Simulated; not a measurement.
A scan (energy over volume and axial ratio; atoms clamped) gave these values. These are PBE (plane waves to 420 eV, PAW, scalar-relativistic) values and carry that method's errors.

| Item | Value |
|---|---|
| Modulus against c/a change at fixed volume, (3/4V)·∂²E/∂(ln c/a)² (fit, atoms clamped) | 24 GPa |

Task: Of these crystals, all scanned alike, which one is it?
A. CdSe (wurtzite)
B. TiB₂ (AlB2 type, space group P6/mmm)
C. TiH₂ (space group I4/mmm)
D. Hf (hcp, Mg type)

Result: C, TiH₂ (space group I4/mmm). The others have, for the modulus against c/a change at fixed volume, (3/4V)·∂²E/∂(ln c/a)²: CdSe 38 GPa, TiB2 203 GPa, Hf 62 GPa

All were relaxed with their symmetry unable to fall. Hf is run without spin polarisation. Spin-orbit coupling is left out. This is one of several known forms of TiH2; the measured ambient cells at hand have space group No. 225. TiB2 is run without spin polarisation. TiH2 is run without spin polarisation. With partly filled bands, the response to shear is sensitive to the k mesh, so small differences along c/a are uncertain.

(Under strain, the slope of the energy per volume gives the stress and its curvature an elastic modulus.)
